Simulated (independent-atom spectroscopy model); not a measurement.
Electron backscattering and penetration of Li₂CoNi₃O₈

Material: Li₂CoNi₃O₈, density 4.57 g/cm³ (from a DFT-relaxed cell). Monte Carlo simulation with 6000 electron tracks, free-atom Dirac elastic cross sections and the Joy-Luo stopping power; no straggling, secondaries or channelling.

Input settings:

```yaml
task: "sem"
elements: ["Li", "Co", "Ni", "O"]
counts: [2, 1, 3, 8]
density: 4.57   # g/cm^3
beam_energy: [20, 30, 50]   # keV
tilt: 45   # deg
```

Beam tilt 45° from the normal.

| beam (keV) | backscatter coefficient | mean exit energy / beam energy | depth holding 99 % of tracks (nm) | median deposition depth (nm) | radius holding 90 % of exits (nm) |
| --- | --- | --- | --- | --- | --- |
| 20 | 0.32 | 0.70 | 1800 | 530 | 1200 |
| 30 | 0.33 | 0.70 | 3500 | 1100 | 2400 |
| 50 | 0.33 | 0.70 | 8500 | 2600 | 5900 |

Run: 1.7 s of CPU time on 1 thread of Intel(R) Xeon(R) Processor @ 2.60GHz (shared host), peak memory 0.87 GiB.
